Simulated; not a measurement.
## Is this Mg5O stable against decomposition?

All numbers below come from DFT PBE, scalar-relativistic, plane waves, PAW. Settings: cutoff 420 eV, Γ-centred meshes spaced at most about 0.3 Å⁻¹, and about 0.25 Å⁻¹ or finer for metals (2π included), Gaussian smearing. No spin polarisation.

Formation energies are uncorrected and refer to the elements' standard structures at the same level (O₂ as a molecule).

All energies are static (0 K, no zero-point motion).

The competitors are the elements and 2 reference phases of this chemical system (from databases or known types: MgO, MgO2), relaxed at the same level; other known phases may be missing.

The candidate was reached from: random cell.

```xyz
6
Lattice="5.9330 0.0000 0.0000 -2.9665 5.1381 0.0000 0.0000 0.0000 6.6890" Properties=species:S:1:pos:R:3 pbc="T T T"
Mg    2.9665    0.0000    3.3445
Mg   -1.4832    2.5691    3.3445
Mg    1.4832    2.5691    3.3445
Mg    0.0000    0.0000    4.8762
Mg    0.0000    0.0000    1.8128
O     0.0000    0.0000    0.0000
```

**Question.** Into what would it decompose?

**Answer.** Its formation energy is -0.155 eV/atom. The lowest competing mixture at this composition is this:

```json
{"phase": "Mg", "space group": "-", "source": "element", "share of atoms": "0.6667", "ΔE_f (eV/atom)": "-0.0019"}
{"phase": "MgO", "space group": "Fm-3m (No. 225)", "source": "Materials Project", "share of atoms": "0.3333", "ΔE_f (eV/atom)": "-2.685"}
```

The lowest database cell of Mg (-0.0019) lies slightly below the reference, hence the non-zero entry.

The mixture lies at -0.896 eV/atom, and the candidate lies 0.74 eV/atom above it. The candidate matches no cell in the subsets of the Crystallography Open Database and the Materials Project at hand. A phase this far over the hull is unlikely to be made.
